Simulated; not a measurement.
# AlH3 and its competing phases

All numbers below come from DFT PBE, scalar-relativistic, plane waves, PAW. Settings: cutoff 420 eV, Γ-centred meshes spaced at most about 0.3 Å⁻¹ (2π included), Gaussian smearing. No spin polarisation.

Energies over the elements count from the elements' standard structures at the same level (H₂ as a molecule), with no fitted energy shifts.

All energies are static (0 K, no zero-point motion). With hydrogen, zero-point motion can shift formation energies by some tens of meV/atom.

The competitors are the elements and 1 reference phase of this chemical system (from databases or known types: AlH3), relaxed at the same level; other known phases may be missing.

The candidate was reached from: perovskite family, tilts a0a0c+.

```cif
data_structure
_symmetry_space_group_name_H-M 'P4/mbm'
_symmetry_Int_Tables_number 127
_cell_length_a 4.7164
_cell_length_b 4.7164
_cell_length_c 3.4303
_cell_angle_alpha 90.000
_cell_angle_beta 90.000
_cell_angle_gamma 90.000
_cell_volume 76.31
loop_
_atom_site_label
_atom_site_type_symbol
_atom_site_symmetry_multiplicity
_atom_site_Wyckoff_symbol
_atom_site_fract_x
_atom_site_fract_y
_atom_site_fract_z
_atom_site_occupancy
Al1 Al 2 b 0.50000 0.50000 0.50000 1
H1 H 4 h 0.18841 0.68841 0.50000 1
H2 H 2 a 0.50000 0.50000 0.00000 1
```

Question: Where does it stand against these competitors?

Answer: Not the lowest form: another structure of the same formula lies lower. Its formation energy is 0.008 eV/atom. The lowest competing phase at this composition is this:

```tsv
phase	space group	source	share of atoms	ΔE_f (eV/atom)
AlH3	R-3c (No. 167)	Materials Project	1.0000	-0.003
```

The candidate lies 11 meV/atom above this phase. The candidate matches no cell in the subsets of the Crystallography Open Database and the Materials Project at hand. Checks: imaginary modes on a 2×2×2 q mesh (to 244i cm⁻¹). So it is a saddle point, neither stable nor metastable.
